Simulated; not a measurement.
Relaxed-ion elastic tensor of AlN in space group P4_2/mnm (No. 136; Al on 4g, N on 4f) in GPa (Voigt order), PBEsol in a plane-wave PAW code; density 3.12 g/cm³, 10.89 Å³ per atom.

```json
[
 {"": "1", "1": "261", "2": "145", "3": "128", "4": "0.0", "5": "0.0", "6": "0.0"},
 {"": "2", "1": "145", "2": "261", "3": "128", "4": "0.0", "5": "0.0", "6": "0.0"},
 {"": "3", "1": "128", "2": "128", "3": "399", "4": "0.0", "5": "0.0", "6": "0.0"},
 {"": "4", "1": "0.0", "2": "0.0", "3": "0.0", "4": "99.8", "5": "0.0", "6": "0.0"},
 {"": "5", "1": "0.0", "2": "0.0", "3": "0.0", "4": "0.0", "5": "99.8", "6": "0.0"},
 {"": "6", "1": "0.0", "2": "0.0", "3": "0.0", "4": "0.0", "5": "0.0", "6": "128"}
]
```

Task: Is the crystal mechanically stable?

Result: Yes: the smallest eigenvalue of C is 99.8 GPa.

Task: Work out the Voigt, Reuss and Hill averages.

Result: K_V = 191, K_R = 187, K_H = 189; G_V = 100, G_R = 92.5, G_H = 96.4 GPa.

Task: Give Young's modulus, Poisson's ratio, Pugh's ratio and the universal anisotropy index.

Result: E = 9KG/(3K + G) = 247 GPa; ν = 0.28; K/G = 1.96 (ductile by the Pugh limit of 1.75); A_U = 5G_V/G_R + K_V/K_R − 6 = 0.44.

Task: Estimate the sound speeds and the Debye temperature.

Result: v_l = √((K + 4G/3)/ρ) = 10100 m/s, v_t = √(G/ρ) = 5550 m/s, mean 6190 m/s; Θ = (h/k)(3n/4πV)^(1/3) v_m = 831 K.

Task: How much does each axis shrink under pressure?

Result: Linear compressibilities β_i = Σ_j S_ij (j = 1 to 3): x 2.1, y 2.1, z 1.2 per TPa.

The start of the workflow was typed in or built on a structure type; neither database checked (COD, Materials Project) lists it. It is not the phase usual at ambient conditions (space group No. 186, 216). The cell was relaxed with PBEsol under the symmetry of its start; its stability against distortions is not shown here.

Potentials: the earlier of the program's two PAW sets. The files were generated under PBE; for other functionals the program regenerates the frozen cores, and for LDA and PBEsol the local potential too.
